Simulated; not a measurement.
A relaxed cell of MgB₂ (P6/mmm (No. 191)), relaxed on a k-mesh at least as fine as the one used below. These are PBE (plane waves to 420 eV, PAW, scalar-relativistic) values and carry that method's errors. Γ-centred k-mesh 12×12×4 on the run's cell (coarser than for final values), Fermi–Dirac smearing 0.05 eV.

```xyz
6
Lattice="3.1006 0.0000 0.0000 -1.5503 2.6852 0.0000 0.0000 0.0000 8.0643" Properties=species:S:1:pos:R:3 pbc="T T T"
B      0.0000     1.7902     0.9545
B      1.5503     0.8951     0.9545
B      1.5503     0.8951     7.1098
B      0.0000     1.7902     7.1098
Mg     0.0000     0.0000     2.5619
Mg     0.0000     0.0000     5.5024
```

The atoms are displaced along an unstable phonon of this cell by (Å):

```json
[
 {"atom": "B1", "ux": "0.000", "uy": "-0.150", "uz": "0.000"},
 {"atom": "B2", "ux": "0.000", "uy": "-0.150", "uz": "0.000"},
 {"atom": "B3", "ux": "0.000", "uy": "0.150", "uz": "0.000"},
 {"atom": "B4", "ux": "0.000", "uy": "0.150", "uz": "0.000"},
 {"atom": "Mg5", "ux": "0.000", "uy": "-0.055", "uz": "0.000"},
 {"atom": "Mg6", "ux": "0.000", "uy": "0.055", "uz": "0.000"}
]
```

Problem. What forces (eV/Å) and pressure result?

Solution. 
```tsv
atom	Fx	Fy	Fz
B1	0.00	-0.05	-0.39
B2	0.00	-0.37	-0.43
B3	0.00	0.05	0.39
B4	0.00	0.37	0.43
Mg5	0.00	-0.31	-0.01
Mg6	0.00	0.31	0.01
```

Pressure -0.5 GPa.

The undisplaced cell is probably no minimum: from this displacement the run went on to C2/m (No. 12), 0.19 eV/atom below it.

No spin polarisation in the result.

The first start was generated by placing the elements on the sites of a structure type. A measured structure of MgB2 has the same space group, P6/mmm (No. 191); the sites were not compared with it.
